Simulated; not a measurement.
## AlH12O5F5: a ladder of calculations

Cell of run 1: a Materials Project structure (computed, not necessarily an observed phase), taken as it stands.

Space group Pc (No. 7); a = 8.0119, b = 3.7341, c = 13.7771 Å, β = 107.99°.

```csv
site,Wyckoff,site symmetry,x,y,z
Al,2a,1,0.0006,0.0208,0.7500
H3,2a,1,0.8447,0.7657,0.4049
H4,2a,1,0.1606,0.7847,0.0972
H7,2a,1,0.3330,0.2249,0.8986
H8,2a,1,0.6642,0.2409,0.5944
H11,2a,1,0.4731,0.4558,0.8549
H12,2a,1,0.5250,0.4582,0.6355
H15,2a,1,0.6057,0.7991,0.7724
H16,2a,1,0.3951,0.8067,0.7307
H19,2a,1,0.8471,0.7924,0.5238
H20,2a,1,0.1581,0.8139,0.9771
H23,2a,1,0.4968,0.4791,0.9900
H25,2a,1,0.0038,0.5142,0.0010
O27,2a,1,0.4563,0.3235,0.9154
O28,2a,1,0.5429,0.3407,0.5748
O31,2a,1,0.4993,0.6472,0.7524
O33,2a,1,0.8588,0.6259,0.4695
O34,2a,1,0.1457,0.6482,0.0318
F37,2a,1,0.0024,0.5235,0.7507
F39,2a,1,0.8185,0.0227,0.8030
F40,2a,1,0.1867,0.0219,0.6994
F43,2a,1,0.1575,0.0336,0.8786
F44,2a,1,0.8482,0.0283,0.6217
```

One atom of each set is listed.

All runs are DFT with the program (plane waves and PAW, scalar-relativistic unless spin–orbit coupling is named, Γ-centred meshes, Fermi–Dirac smearing where given) in this cell.

Run 1: PBE, atoms as given; 420 eV, 3×6×2 k-points, smearing 0.02 eV.
Run 2: r2SCAN, atoms as given; 500 eV, 3×6×2 k-points, smearing 0.02 eV.
Run 3: PBE, gradients read without the response of the cores, atoms as given; 420 eV, 3×6×2 k-points, smearing 0.02 eV.

```csv
run,O27 V_zz (η),O28 V_zz (η),O31 V_zz (η)
1,-13.02 (0.37),-13.43 (0.61),11.59 (0.98)
2,-13.22 (0.37),-13.66 (0.61),-11.96 (0.99)
3,?,?,?
```

V_zz in 10²¹ V/m²; 3 of the 23 sets of like atoms are followed.

Q: Estimate the row of run 3.

A: O27: -13.37 (0.37); O28: -13.79 (0.61); O31: 11.90 (0.98). It lies nearest to run 2, from whose tensors on these sites it differs by 0.18 at most (largest principal value of the difference, on O31). Taken one at a time, the functional (r2SCAN with its higher cutoff) moves the tensors on these sites by up to 0.48 (largest principal value of the change, on O31), the response of the cores by 0.36 (O28). On some sites the largest principal value moves to another axis from run to run, and the sign of V_zz can flip with it. On O31 η is near 1, so the change of sign is little more than a relabelling of axes.

In run 2 the atoms aren't at the calculated equilibrium (largest force 0.60 eV/Å).

Timing: 3 timed runs behind this (inputs of 46 atoms) took 90 s to 3.2 min of wall time each, on one thread of Intel Xeon Platinum 8259CL (Skylake/Cascade Lake). Launch command: `dft run input.yaml --threads 1 --pin off --max-ram 2560MiB --backend cpu --events-out ev --progress --plain --runs-dir out`. The hosts were shared, and the program was a development build.
